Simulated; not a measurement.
# Is this Si7Mo stable against decomposition?

Level of theory: DFT PBE, scalar-relativistic, plane waves, PAW. All cells share a 420 eV cutoff and Γ-centred k meshes spaced about 0.3 Å⁻¹ or finer (0.25 for metals, 2π included). No spin polarisation.

Formation energies are uncorrected and refer to the elements' standard structures at the same level.

All energies are static (0 K, no zero-point motion).

The competitors are the elements and 5 reference phases of this chemical system (from databases or known types: Si2Mo, Si2Mo3, Si3Mo5, SiMo, SiMo3), relaxed at the same level; other known phases may be missing.

The candidate was reached from: a cell proposed by chemical analogy.

```cif
data_structure
_symmetry_space_group_name_H-M 'P 1'
_symmetry_Int_Tables_number 1
_cell_length_a 3.2838
_cell_length_b 3.2838
_cell_length_c 10.5602
_cell_angle_alpha 90.000
_cell_angle_beta 90.000
_cell_angle_gamma 90.000
_cell_volume 113.88
loop_
_atom_site_label
_atom_site_type_symbol
_atom_site_fract_x
_atom_site_fract_y
_atom_site_fract_z
_atom_site_occupancy
Si1 Si 0.00000 0.00000 0.25046 1
Si2 Si 0.50000 0.50000 0.35812 1
Si3 Si 0.00000 0.00000 0.74954 1
Si4 Si 0.50000 0.50000 0.64188 1
Si5 Si 0.50000 0.50000 0.87950 1
Si6 Si 0.50000 0.50000 0.12050 1
Si7 Si 0.00000 0.00000 0.50000 1
Mo1 Mo 0.00000 0.00000 0.00000 1
```

Question: Is it stable, and against what?

Answer: Not stable. Its formation energy is 0.182 eV/atom. The lowest competing mixture at this composition is this:

```
phase       space group   source  share of atoms  ΔE_f (eV/atom)
   Si                 -  element          0.6250         -0.0007
Si2Mo  I4/mmm (No. 139)      COD          0.3750          -0.494
```

The lowest database cell of Si (-0.0007) lies slightly below the reference, hence the non-zero entry.

The mixture lies at -0.186 eV/atom, and the candidate lies 0.37 eV/atom above it. The candidate matches no cell in the subsets of the Crystallography Open Database and the Materials Project at hand. A phase this far over the hull is unlikely to be made. It holds Si–Si bonds in all directions (shortest 2.51 Å).
